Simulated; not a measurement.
GaN:
```
CELL_PARAMETERS angstrom
      0.00000     2.24918     2.24918
      2.24918     0.00000     2.24918
      2.24918     2.24918     0.00000
ATOMIC_POSITIONS crystal
  Ga 0.00000 0.00000 0.00000
  N  0.25000 0.25000 0.25000
```

Relaxed with HSE06. Special points in fractions of this cell's reciprocal vectors: Γ (0.000, 0.000, 0.000); X (0.500, 0.000, 0.500); U (0.625, 0.250, 0.625); K (0.375, 0.375, 0.750); L (0.500, 0.500, 0.500); W (0.500, 0.250, 0.750).

Problem. List the band energies nearest the valence-band maximum at these points for plane-wave PAW HSE06.

Solution. In eV from the valence-band maximum; about four levels below and three above (degenerate sets whole), none deeper than 8.9 eV; … stands for higher levels left out; points with the same levels are listed once.

```
k              below         above
-  -----------------  ------------
Γ     0.00 0.00 0.00        3.00 …
X  -6.59 -2.92 -2.92   4.45 8.19 …
U  -6.26 -4.60 -2.35   6.23 9.64 …
L  -7.57 -1.05 -1.05  6.12 10.44 …
W  -6.06 -4.04 -3.88  7.53 10.36 …
```

Space group F-43m (zinc blende). Symmetry was held in the HSE06 relaxation. The hybrid was solved on a coarse mesh, the path and, where they were found, the r²SCAN edge points; its band edges are the extreme levels among these. Spin–orbit coupling is left out wherever it is not named.

Potentials: the earlier of the program's two PAW sets. The files were generated under PBE; for other functionals the program regenerates the frozen cores, and for LDA and PBEsol the local potential too.
